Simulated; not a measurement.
## Calculated Mo-97 nuclear quadrupole resonance for Si2Mo

Cell: a structure deposited in the COD, ions relaxed with PBE at fixed cell.

```
Si Mo
1.0
    -1.60000    1.60000    3.93050
     1.60000   -1.60000    3.93050
     1.60000    1.60000   -3.93050
Si Mo
2 1
Direct
  0.33493 0.33493 0.00000
  0.66507 0.66507 0.00000
  0.00000 0.00000 0.00000
```

Atom numbers follow the list; atoms alike are taken as one site, whose name carries the number of the first.

All values are calculated (DFT, PBE, plane waves and PAW, scalar-relativistic, 420 eV cutoff, Γ-centred 20×20×20 k-points, Fermi–Dirac smearing 0.05 eV), not measured.

Mo-97: I = 5/2, Q = 255.0 mb (year-2017 value). Static lattice, zero field.

(1) The simulated lines lie at 5.40, 10.8 MHz. What are |C_Q|, η and |V_zz| at Mo?

## Answers

(1) For I = 5/2 and η = 0 the lines are 3|C_Q|/20 and twice that; η pulls their ratio below 2. Here |C_Q| = 36.0 MHz, η = 0.00 and |V_zz| = 5.84 × 10²¹ V/m². The calculation gives V_zz negative; the lines don't show the sign. The site has 10 Si at 2.61–2.63 Å.

An axis of threefold or higher order runs through Mo, so V_zz lies along it and η is zero.

With no gap above 0.1 eV, as in a metal, the gradients can converge slowly in k. Without spin–orbit coupling (the program notes it for Mo) the gradients can shift by some per cent, and by up to a factor of two, as the program warns.

The relaxation (3 steps) took 48 s of wall time (48 s of CPU time) and 0.69 GiB at its peak, on 1 thread of Arm Neoverse V1 (aarch64; 8 cores open to the job, memory cap 3.0 GiB, no GPU), a shared host with a load of 0.5 a core.
